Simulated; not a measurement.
BP:
```yaml
crystal:
  lattice:
    - [0.00000, 2.26010, 2.26010]
    - [2.26010, 0.00000, 2.26010]
    - [2.26010, 2.26010, 0.00000]
  atoms:
    - { symbol: B, position: [0.00000, 0.00000, 0.00000] }
    - { symbol: P, position: [0.75000, 0.75000, 0.75000] }
```

Relaxed with PBEsol. Special points in fractions of this cell's reciprocal vectors: Γ (0.000, 0.000, 0.000); X (0.500, 0.000, 0.500); U (0.625, 0.250, 0.625); K (0.375, 0.375, 0.750); L (0.500, 0.500, 0.500); W (0.500, 0.250, 0.750).

Problem. List the band energies nearest the valence-band maximum at these points for the unnamed program at the PBEsol level (PAW).

Solution. In eV from the valence-band maximum; about four levels below and three above (degenerate sets whole), none deeper than 8.9 eV; … stands for higher levels left out; points with the same levels are listed once.

| k | below | above |
|---|---|---|
| Γ | 0.00 0.00 0.00 | 3.38 3.38 3.38 |
| X | -8.65 -4.18 -4.18 | 1.21 1.51 … |
| U | -8.22 -6.37 -3.56 | 2.02 5.92 9.75 |
| L | -1.78 -1.78 | 3.79 4.65 4.65 |
| W | -8.10 -5.80 -5.60 | 5.22 6.66 7.25 |

Space group F-43m (zinc blende). The cell was relaxed with PBEsol under the symmetry of its start.

Potentials: the earlier of the program's two PAW sets. The files were generated under PBE; for other functionals the program regenerates the frozen cores, and for LDA and PBEsol the local potential too.
